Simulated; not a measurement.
Input file for the program:

Input:
```yaml
crystal:
  lattice:
    - [-2.778819102, 2.778819102, 4.3444211557]
    - [2.778819102, -2.778819102, 4.3444211557]
    - [2.778819102, 2.778819102, -4.3444211557]
  atoms:
    - { symbol: Si, position: [0.75, 0.25, 0.5] }
    - { symbol: Si, position: [0.0, 0.0, 0.0] }
    - { symbol: S, position: [0.0925135805, 0.125, 0.4675135805] }
    - { symbol: S, position: [0.875, 0.3425135805, 0.9675135805] }
    - { symbol: S, position: [0.6574864195, 0.625, 0.5324864195] }
    - { symbol: S, position: [0.375, 0.9074864195, 0.0324864195] }
kpoints:
  mp_grid: { grid: [7, 7, 7] }
hamiltonian:
  xc: r2scan
  pseudopotentials: { kind: paw }
scf:
  occupations: { method: gaussian, width: 0.01 }
relax:
  f_tol: 0.01
  max_steps: 60
  cell: { stress_tol: 0.008 }
output: { eigenvalues: true }
```

Output (shortened):

```
Pseudopotential: Si, paw, valence charge 4
Pseudopotential: S, paw, valence charge 6
Functional definition: r2SCAN
Crystal: 6 atoms, lattice volume = 134.188 Å³
Basis set: ecut = 500 eV, 3415 PW (Γ), exchange–correlation on 180×180×180 points (64 copies of the dense FFT grid, shifted against one another)
Bands: 22, of which v1, the nominal top of the filled ones, is band 16 counted from 1 (15 counted from 0)
Symmetry: 8 space group operations
Space group: I-42d (ITA 122), of the structure as read, at distance tolerance 5.1e-5 Å
k-points: 40 of 343 (time reversal used)
SCF iter   1: F=—  HF=-4905.785430 eV  |F-HF|=—  |Δ(HF+E_count)|=         —  Δρ=4.95e-3  dr2=4.32e-2  dr2_τ=7.80e-2  ethr=1.77e-3  ⟨swp⟩=8.7  Hψ=5936  notcnv=0
preconditioner: auto → none
SCF iter   2: F=—  HF=-4905.834294 eV  |F-HF|=—  |Δ(HF+E_count)|=   4.89e-2  Δρ=2.56e-3  dr2=5.89e-3  dr2_τ=1.58e-4  ethr=1.35e-4  ⟨swp⟩=3.0  Hψ=1983  notcnv=0  defer=62
SCF iter   3: F=—  HF=-4905.832613 eV  |F-HF|=—  |Δ(HF+E_count)|=   1.68e-3  Δρ=8.72e-4  dr2=8.55e-4  dr2_τ=4.83e-5  ethr=1.84e-5  ⟨swp⟩=2.5  Hψ=1523  notcnv=0  defer=62
SCF iter   4: F=—  HF=-4905.832561 eV  |F-HF|=—  |Δ(HF+E_count)|=   5.19e-5  Δρ=2.03e-4  dr2=4.03e-5  dr2_τ=1.35e-6  ethr=2.67e-6  ⟨swp⟩=2.0  Hψ=1462  notcnv=0  defer=62
SCF iter   5: F=—  HF=-4905.832607 eV  |F-HF|=—  |Δ(HF+E_count)|=   4.63e-5  Δρ=5.87e-5  dr2=4.56e-6  dr2_τ=2.81e-7  ethr=1.26e-7  ⟨swp⟩=2.1  Hψ=1420  notcnv=0  defer=62
SCF iter   6: F=—  HF=-4905.832607 eV  |F-HF|=—  |Δ(HF+E_count)|=   2.56e-7  Δρ=1.21e-5  dr2=1.92e-7  dr2_τ=1.88e-9  ethr=1.43e-8  ⟨swp⟩=3.0  Hψ=1637  notcnv=0  defer=62
SCF iter   7: F=-4905.832608 eV  HF=-4905.832608 eV  |F-HF|=1.99e-9  |Δ(HF+E_count)|=   8.65e-8  Δρ=1.98e-6  dr2=5.12e-9  dr2_τ=1.66e-10  ethr=3.13e-10  ⟨swp⟩=10.9  Hψ=4210  notcnv=0
SCF 1 converged in 7 iterations: F = -4905.832608 eV  dr2 = 5.12e-9
relax step   1: F+E_penalty+E_count = -4905.83260757 eV  Δ(F+E_penalty+E_count) = +0.000e0 eV  max|allowed force component| = 4.881e-4 eV/Å  Δτ_max = 0.0000 Å  P = -0.006 GPa  Ω = 134.188 Å³  (7 SCF iters, dr2 threshold 1.00e-7 eV, accepted)
Crystal: 6 atoms, lattice volume = 134.163 Å³
iter 1 solved again at ethr=1.66e-9 eV; its pass at ethr=3.10e-3 eV (dr2=5.30e-7 eV) is discarded
SCF iter   1: F=—  HF=-4905.832612 eV  |F-HF|=—  |Δ(HF+E_count)|=         —  Δρ=2.70e-5  dr2=6.60e-7  dr2_τ=1.31e-6  ethr=1.66e-9  ⟨swp⟩=3.0  Hψ=5777  notcnv=0
preconditioner: auto → none
SCF iter   2: F=—  HF=-4905.832613 eV  |F-HF|=—  |Δ(HF+E_count)|=   1.58e-6  Δρ=1.33e-5  dr2=1.33e-7  dr2_τ=1.93e-9  ethr=1.66e-9  ⟨swp⟩=2.0  Hψ=1516  notcnv=0
SCF iter   3: F=—  HF=-4905.832613 eV  |F-HF|=—  |Δ(HF+E_count)|=   5.94e-8  Δρ=2.44e-6  dr2=6.49e-9  dr2_τ=5.65e-10  ethr=4.17e-10  ⟨swp⟩=2.4  Hψ=1550  notcnv=0
SCF iter   4: F=—  HF=-4905.832613 eV  |F-HF|=—  |Δ(HF+E_count)|=   3.41e-9  Δρ=7.87e-7  dr2=6.01e-10  dr2_τ=3.17e-11  ethr=2.03e-11  ⟨swp⟩=2.0  Hψ=1331  notcnv=0
SCF iter   5: F=-4905.832613 eV  HF=-4905.832613 eV  |F-HF|=5.55e-11  |Δ(HF+E_count)|=  3.38e-10  Δρ=2.86e-7  dr2=1.34e-10  dr2_τ=4.66e-12  ethr=1.26e-12  ⟨swp⟩=5.0  Hψ=3356  notcnv=0
SCF 2 converged in 5 iterations: F = -4905.832613 eV  dr2 = 1.34e-10
relax step   2: F+E_penalty+E_count = -4905.83261334 eV  Δ(F+E_penalty+E_count) = -5.762e-6 eV  max|allowed force component| = 1.626e-4 eV/Å  Δτ_max = 0.0003 Å  P = -0.001 GPa  Ω = 134.163 Å³  energy of the carried Pulay correction = +1.952e-6 eV  (5 SCF …
Crystal: 6 atoms, lattice volume = 134.157 Å³
iter 1 solved again at ethr=7.18e-9 eV; its pass at ethr=3.10e-3 eV (dr2=2.30e-6 eV) is discarded
SCF iter   1: F=—  HF=-4905.832612 eV  |F-HF|=—  |Δ(HF+E_count)|=         —  Δρ=5.35e-5  dr2=2.73e-6  dr2_τ=2.13e-6  ethr=7.18e-9  ⟨swp⟩=3.0  Hψ=5780  notcnv=0
preconditioner: auto → none
SCF iter   2: F=—  HF=-4905.832616 eV  |F-HF|=—  |Δ(HF+E_count)|=   3.78e-6  Δρ=2.66e-5  dr2=6.01e-7  dr2_τ=7.26e-9  ethr=7.18e-9  ⟨swp⟩=2.0  Hψ=1492  notcnv=0
SCF iter   3: F=—  HF=-4905.832616 eV  |F-HF|=—  |Δ(HF+E_count)|=   3.08e-7  Δρ=7.48e-6  dr2=1.10e-7  dr2_τ=6.24e-9  ethr=1.88e-9  ⟨swp⟩=2.0  Hψ=1453  notcnv=0
SCF iter   4: F=—  HF=-4905.832616 eV  |F-HF|=—  |Δ(HF+E_count)|=   1.09e-8  Δρ=2.45e-6  dr2=4.65e-9  dr2_τ=9.70e-11  ethr=3.42e-10  ⟨swp⟩=2.0  Hψ=1351  notcnv=0
SCF iter   5: F=—  HF=-4905.832616 eV  |F-HF|=—  |Δ(HF+E_count)|=   3.54e-9  Δρ=5.77e-7  dr2=5.18e-10  dr2_τ=1.94e-11  ethr=1.45e-11  ⟨swp⟩=2.0  Hψ=1520  notcnv=0
SCF iter   6: F=—  HF=-4905.832616 eV  |F-HF|=—  |Δ(HF+E_count)|=  1.18e-11  Δρ=1.54e-7  dr2=2.69e-11  dr2_τ=9.38e-13  ethr=1.62e-12  ⟨swp⟩=2.0  Hψ=1350  notcnv=0
SCF iter   7: F=-4905.832616 eV  HF=-4905.832616 eV  |F-HF|=1.82e-12  |Δ(HF+E_count)|=  3.82e-11  Δρ=3.11e-8  dr2=9.68e-13  dr2_τ=5.87e-14  ethr=1.00e-12  ⟨swp⟩=5.0  Hψ=4276  notcnv=0
SCF 3 converged in 7 iterations: F = -4905.832616 eV  dr2 = 9.68e-13
relax step   3: F+E_penalty+E_count = -4905.83261592 eV  Δ(F+E_penalty+E_count) = -2.582e-6 eV  max|allowed force component| = 1.344e-3 eV/Å  Δτ_max = 0.0003 Å  P = +0.001 GPa  Ω = 134.157 Å³  energy of the carried Pulay correction = +1.847e-6 eV  (7 SCF iters, accepted)
Crystal: 6 atoms, lattice volume = 134.157 Å³
iter 1 solved again at ethr=6.81e-7 eV; its pass at ethr=3.10e-3 eV (dr2=2.18e-4 eV) is discarded
SCF iter   1: F=—  HF=-4905.832575 eV  |F-HF|=—  |Δ(HF+E_count)|=         —  Δρ=1.64e-6  dr2=2.64e-9  dr2_τ=3.83e-10  ethr=6.81e-7  ⟨swp⟩=3.1  Hψ=8301  notcnv=0
preconditioner: auto → none
SCF iter   2: F=—  HF=-4905.832613 eV  |F-HF|=—  |Δ(HF+E_count)|=   3.84e-5  Δρ=1.32e-6  dr2=3.24e-9  dr2_τ=3.12e-10  ethr=8.25e-12  ⟨swp⟩=4.0  Hψ=2500  notcnv=0
SCF iter   3: F=—  HF=-4905.832613 eV  |F-HF|=—  |Δ(HF+E_count)|=  5.59e-10  Δρ=7.17e-7  dr2=6.08e-10  dr2_τ=7.37e-11  ethr=8.25e-12  ⟨swp⟩=2.6  Hψ=1402  notcnv=0
SCF iter   4: F=—  HF=-4905.832613 eV  |F-HF|=—  |Δ(HF+E_count)|=  1.56e-10  Δρ=3.87e-7  dr2=1.60e-10  dr2_τ=1.90e-11  ethr=1.90e-12  ⟨swp⟩=2.0  Hψ=1361  notcnv=0
SCF iter   5: F=—  HF=-4905.832613 eV  |F-HF|=—  |Δ(HF+E_count)|=  6.64e-11  Δρ=9.91e-8  dr2=1.10e-11  dr2_τ=1.04e-12  ethr=1.00e-12  ⟨swp⟩=2.0  Hψ=1361  notcnv=0
SCF iter   6: F=—  HF=-4905.832613 eV  |F-HF|=—  |Δ(HF+E_count)|=  1.82e-12  Δρ=4.03e-8  dr2=2.11e-12  dr2_τ=1.49e-13  ethr=1.00e-12  ⟨swp⟩=1.0  Hψ=880  notcnv=0
SCF iter   7: F=-4905.832613 eV  HF=-4905.832613 eV  |F-HF|=9.09e-13  |Δ(HF+E_count)|=  1.82e-12  Δρ=1.87e-8  dr2=4.43e-13  dr2_τ=3.49e-14  ethr=1.00e-12  ⟨swp⟩=5.0  Hψ=3412  notcnv=0
SCF 4 converged in 7 iterations: F = -4905.832613 eV  dr2 = 4.43e-13
relax step   4: F+E_penalty+E_count = -4905.83261309 eV  Δ(F+E_penalty+E_count) = +2.829e-6 eV  max|allowed force component| = 1.344e-3 eV/Å  Δτ_max = 0.0000 Å  P = +0.001 GPa  Ω = 134.157 Å³  stress off target by 3.52e-3 GPa  SCF on the basis re-selected at …
basis re-selected at this cell: Δ(F+E_penalty+E_count) = +2.829e-6 eV, ΔP =  0.000 GPa vs the last step
the relaxation is at rest under the 8 symmetry operations that the run kept from its start: a minimum is not shown …
SCF converged after 7 iterations
Free energy (F): -4905.832613 eV
Harris-Foulkes:  -4905.832613 eV  (|F-HF|=9.09e-13)
Internal energy: -4905.832613 eV  (E = F + TS)
E sigma→0 (E₀):  -4905.832613 eV
Fermi energy:    5.004854 eV
--- Per-component energies (eV) ---
  E_band       = -69.365338
  E_kinetic    = 511.871994
  E_local      = -703.302241  (includes V_loc(G=0)·N_el)
  E_nonlocal   = 160.658349
  E_hartree    = 222.040183
  E_xc         = -470.846744
  E_vxc        = -479.957468  (∫ρ·V_xc dr)
  E_paw        = -3476.821678  (= ΣΔE_a)
  E_vpaw       = -25.331815  (= ΣTr[D̂ρ^β])
  E_aug_tail   = 0.000012  (compensation charges beyond the density's cutoff)
  E_vtau       = 22.615458  (kinetic-family band-sum trace: ∫τ·v_τ [+ j·A + Jᵃ·Aᵃ] dr)
  E_ewald      = -1148.840555
  E_core_change = -0.591933  (= ΣΔE_core)
  E_smearing   =  0.000000  (= −TS)
  E_closure    = 0.000000  (closes the sum)
  Σ components = -4905.832613   (vs F -4905.832613, Δ=0.00e0)
  [band-id]    e_kinetic+e_local+e_nonlocal+2·e_hartree+e_vxc+e_vpaw+e_augmentation_tail+e_vtau = -69.365346   (vs E_band -69.365338, Δ=-7.22e-6)
--- Forces (eV/Å), atoms counted from 1 ---
  atom   1  Si     0.00000000     0.00000000     0.00000000
  atom   2  Si     0.00000000     0.00000000     0.00000000
  atom   3  S      0.00000000     0.00134351     0.00000000
  atom   4  S      0.00134351     0.00000000     0.00000000
  atom   5  S      0.00000000    -0.00134351     0.00000000
  atom   6  S     -0.00134351     0.00000000     0.00000000
  max |Σ_I F_I| component: 1.19e-16 eV/Å
--- Stress (GPa, compression-positive) ---
        0.002973       0.000000       0.000000
        0.000000       0.002973       0.000000
        0.000000       0.000000      -0.003524
  P = ⅓ Tr σ = 0.0008 GPa (0.008 kbar)
--- Band table (eV; the first three rows and the last of 40) ---
  k-point 0: bands = ["-11.5435", "-9.1038", "-9.1038", "-8.5977", "-5.3958", "-1.7600", "-1.7600", "-0.8868", "-0.8592", "-0.0121", "1.5088", "1.8941", "1.8941", "2.7545", "2.7545", "3.0942", "6.7953", "8.0460", "8.0909", "9.3596", "9.3596", "9.9832"]
  k-point 1: bands = ["-11.4395", "-9.2732", "-9.1312", "-8.6615", "-5.2088", "-2.2002", "-1.6369", "-0.7660", "-0.3483", "-0.0876", "1.6661", "1.9094", "1.9360", "2.4384", "2.6849", "2.9068", "7.0577", "8.2562", "8.3482", "9.2046", "9.3975", "10.1539"]
  k-point 2: bands = ["-11.1423", "-9.6762", "-9.1760", "-8.8411", "-4.7366", "-2.8429", "-1.2797", "-0.5583", "-0.2460", "0.4136", "1.2707", "1.8654", "2.2156", "2.4907", "2.6420", "2.6961", "7.4352", "8.0201", "8.5808", "8.9828", "9.6321", "9.7690"]
  k-point 39: bands = ["-10.4713", "-10.3716", "-9.2332", "-9.1770", "-3.5679", "-3.3357", "-1.0053", "-0.9189", "0.6445", "0.9266", "1.0788", "1.4360", "1.4917", "1.9007", "2.9902", "3.1506", "6.9750", "7.3720", "7.4197", "7.8149", "9.5616", "9.7502"]
--- Relaxed structure (3 steps of the walk, 3 accepted, 1 SCFs on fresh bases) ---
  F+E_penalty+E_count = -4905.83261309 eV   max|allowed force component| = 1.344e-3 eV/Å   (the final SCF, on the basis selected at the relaxed cell)
  cell:  # Å, volume = 134.1572 Å³
    - [-2.777313490851112, 2.777313490851112, 4.348145959313434]
    - [2.777313490851112, -2.777313490851112, 4.348145959313434]
    - [2.777313490851112, 2.777313490851112, -4.348145959313434]
  atoms:
    - { symbol: Si, position: [0.75, 0.25, 0.49999999999999994] }
    - { symbol: Si, position: [0.0, 0.0, 0.0] }
    - { symbol: S, position: [0.09261315472916046, 0.12499999999999994, 0.46761315472916043] }
    - { symbol: S, position: [0.8749999999999999, 0.34261315472916043, 0.9676131547291603] }
    - { symbol: S, position: [0.6573868452708393, 0.6249999999999999, 0.5323868452708395] }
    - { symbol: S, position: [0.3749999999999999, 0.9073868452708393, 0.032386845270839515] }
```

Cost: very roughly 110 core-seconds on shared cores.

The workflow started from a Materials Project entry (that database holds measured and hypothetical structures alike); the Crystallography Open Database files this formula in space group No. 122, but the cells were not matched. Its standing as an ambient phase is unchecked. The r²SCAN relaxation kept the symmetry of its start; whether a distortion lowers the energy is not shown.

Potentials: the later of the program's two PAW sets.

The program is a plane-wave DFT code.
